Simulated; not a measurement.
Here is the system:

ZrGe$_{2}$:
```cif
data_Ge2Zr
_chemical_formula_sum 'Zr1 Ge2'
_space_group_name_H-M_alt 'P6/mmm'
_space_group_IT_number 191
_space_group_name_Hall '-P 6 2'
_cell_length_a 4.32272
_cell_length_b 4.32272
_cell_length_c 3.43404
_cell_angle_alpha 90.000
_cell_angle_beta 90.000
_cell_angle_gamma 120.000
loop_
_atom_site_label
_atom_site_type_symbol
_atom_site_symmetry_multiplicity
_atom_site_Wyckoff_symbol
_atom_site_fract_x
_atom_site_fract_y
_atom_site_fract_z
_atom_site_occupancy
Zr1 Zr 1 a 0.00000 0.00000 0.00000 1
Ge1 Ge 2 d 0.33333 0.66667 0.50000 1
```

This is the PBEsol-relaxed structure.

Q: All from PBEsol in a plane-wave PAW code, unless another level is named. Predict the electronic character.

A: metallic (no gap).

Q: Next, the density of states at the Fermi level?

A: 0.56 states/eV per atom (mean over ±0.08 eV).

Q: Next, the formation energy from the elements (no fitted shifts)?

A: -191 meV/atom.

Q: What about the gap with spin–orbit coupling?

A: none (metallic).

A made-up cell: these elements were put on the sites of a structure type; neither database checked (COD, Materials Project) lists it. COD files the formula under space group No. 63, so this cell is another polymorph or a model. Its standing as an ambient phase is unchecked. The cell was relaxed with PBEsol under the symmetry of its start; of distortions, only those at the zone centre were tested. The run is not spin-polarised. The references are the lowest solids computed at this level, not always the standard phases. Scalar-relativistic: spin–orbit coupling is off unless named, which matters more the heavier the elements.

Potentials: the earlier of the program's two PAW sets. The files were generated under PBE; for other functionals the program regenerates the frozen cores, and for LDA and PBEsol the local potential too.
